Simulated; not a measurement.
BiTe — coordination and 209Bi quadrupole coupling

Cell: a COD entry, ions relaxed with PBE at fixed cell.

```
Bi Te
1.0
     4.42300    0.00000    0.00000
    -2.21150    3.83043    0.00000
     0.00000    0.00000   24.00200
Bi Te
6 6
Direct
  0.00000 0.00000 0.12479
  0.00000 0.00000 0.87521
  0.33333 0.66667 0.29174
  0.66667 0.33333 0.70826
  0.66667 0.33333 0.46495
  0.33333 0.66667 0.53505
  0.33333 0.66667 0.05360
  0.66667 0.33333 0.94640
  0.66667 0.33333 0.20880
  0.33333 0.66667 0.79120
  0.00000 0.00000 0.36382
  0.00000 0.00000 0.63618
```

Atom numbers follow the list; atoms alike are taken as one site, whose name carries the number of the first.

The numbers come from a DFT calculation (r2SCAN, plane waves and PAW, scalar-relativistic, 500 eV cutoff, Γ-centred 9×9×2 k-points, Fermi–Dirac smearing 0.05 eV).

Q(209Bi) = -516.0 mb.

Problem. Order the Bi environments from the weakest to the strongest quadrupole coupling.
A. Bi5: 3 Bi at 3.06 Å, 3 Te at 3.52 Å
B. Bi1: 6 Te at 3.07–3.25 Å
C. Bi3: 6 Te at 3.08–3.24 Å

Solution. B (10.9 MHz, η = 0.00), C (34.9 MHz, η = 0.00), A (56.0 MHz, η = 0.00).

An axis of threefold or higher order runs through Bi1, Bi3 and Bi5, so V_zz lies along it and η is zero.

The largest force is 0.3 eV/Å, so the atoms aren't at the calculated equilibrium and relaxing them would move these values. Spin–orbit coupling is left out, which by the program's warning shifts gradients at and beside heavy atoms such as Bi by some per cent, and by up to a factor of two. Newer work puts Q(²⁰⁹Bi) near −420 mb, which would lower these couplings by about a fifth. With a gap of 0.11 eV under a smearing of 0.05 eV the band edges are partly filled, so small gradients can hang on the smearing and the k-mesh.

Cost: the run behind this (12 atoms in its input) took 4.2 min of wall time on one thread of Arm Neoverse V1, with a peak memory of 2.1 GiB. The command was `dft run input.yaml --threads 1 --pin off --max-ram 3072MiB --backend cpu --events-out ev --progress --plain --runs-dir out`. The host was shared, so the time is rough. The program was a development build.
